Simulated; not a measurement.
Total density of states per atom from r²SCAN (plane waves, PAW), in 0.25 eV bins, energy from the valence-band maximum:

| E (eV) | states/eV/atom |
|---|---|
| -7.85 | 0.00 |
| -7.60 | 0.00 |
| -7.35 | 0.00 |
| -7.10 | 0.00 |
| -6.85 | 0.00 |
| -6.60 | 0.00 |
| -6.35 | 0.00 |
| -6.10 | 0.00 |
| -5.85 | 0.00 |
| -5.60 | 0.00 |
| -5.35 | 0.00 |
| -5.10 | 0.00 |
| -4.85 | 0.27 |
| -4.60 | 0.58 |
| -4.35 | 0.52 |
| -4.10 | 0.51 |
| -3.85 | 0.83 |
| -3.60 | 0.60 |
| -3.35 | 0.42 |
| -3.10 | 0.55 |
| -2.85 | 0.39 |
| -2.60 | 0.47 |
| -2.35 | 0.71 |
| -2.10 | 0.81 |
| -1.85 | 0.80 |
| -1.60 | 0.53 |
| -1.35 | 0.65 |
| -1.10 | 0.78 |
| -0.85 | 0.97 |
| -0.60 | 0.67 |
| -0.35 | 0.66 |
| -0.10 | 0.31 |
| 0.15 | 0.00 |
| 0.40 | 0.00 |
| 0.65 | 0.00 |
| 0.90 | 0.00 |
| 1.15 | 0.00 |
| 1.40 | 0.00 |
| 1.65 | 0.00 |
| 1.90 | 0.00 |
| 2.15 | 0.00 |
| 2.40 | 0.00 |
| 2.65 | 0.00 |
| 2.90 | 0.00 |
| 3.15 | 0.00 |
| 3.40 | 0.00 |
| 3.65 | 0.00 |
| 3.90 | 0.00 |
| 4.15 | 0.01 |
| 4.40 | 0.02 |
| 4.65 | 0.03 |
| 4.90 | 0.04 |
| 5.15 | 0.15 |
| 5.40 | 0.24 |
| 5.65 | 0.17 |
| 5.90 | 0.19 |
| 6.15 | 0.45 |
| 6.40 | 0.55 |
| 6.65 | 0.64 |
| 6.90 | 0.40 |
| 7.15 | 0.56 |
| 7.40 | 0.43 |
| 7.65 | 0.45 |
| 7.90 | 0.60 |
| 8.15 | 0.55 |
| 8.40 | 0.56 |
| 8.65 | 0.49 |

**Question.** Pick the material that matches.
A) LaMg2Si2, P4/mmm (La on 1a, Mg on 2e, Si on 2h)
B) B2O3, P3_121 (B on 6c, O on 6c, O on 3a)
C) MgCoGe, P4/nmm (Mg on 2c, Co on 2a, Ge on 2c)
D) Mg2BBrN2, C2/c (Mg on 8f, B on 4e, Br on 4e, N on 8f)

**Answer.** D, Mg2BBrN2, C2/c (Mg on 8f, B on 4e, Br on 4e, N on 8f). Top 1 eV of the valence band: N 2p 70 %, Br 4p 25 %. Bottom 1 eV of the conduction band: Mg 3s 53 %, N 2s 20 %, Br 4s 7 %, outside the projected shells 10 %. Projections are on Löwdin-orthogonalised atomic valence shells; empty p or d shells of many metals are not among them.

The first step of the workflow began from a Materials Project structure, measured or hypothetical; the Crystallography Open Database copy checked does not list it. Its standing as an ambient phase is unchecked. The cell was relaxed with r²SCAN under the symmetry of its start; whether a distortion lowers the energy is not shown. Spin–orbit coupling is left out wherever it is not named.

Potentials: the later of the program's two PAW sets.
